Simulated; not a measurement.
Question: TaS2 in space group P6_3/mmc (No. 194; Ta on 2b, S on 4f) is relaxed with the unnamed program at the LDA level (PAW). What lattice parameters of the conventional cell result?

Answer: a = 3.270 Å, c = 11.552 Å.

Question: Give the free coordinates with the occupied sites.

Answer: In one choice of origin and axes:

```csv
atom,site,symmetry,x,y,z
Ta,2b,-6m2,0.0000,0.0000,0.2500
S,4f,3m.,0.3333,0.6667,0.1157
```

Question: Is it a metal or does it have a gap at this level?

Answer: No gap at this level.

The first step of the workflow began from a Materials Project structure, measured or hypothetical; the Crystallography Open Database files this formula in space group No. 194, but the cells were not matched. It is not the phase usual at ambient conditions (space group No. 164). The LDA relaxation kept the symmetry of its start; whether a distortion lowers the energy is not shown. No spin polarisation was allowed. A crystal of weakly bound layers computed without a dispersion correction: the cell and the soft elastic constants depend strongly on that. Spin–orbit coupling is left out wherever it is not named.

Potentials: the later of the program's two PAW sets.
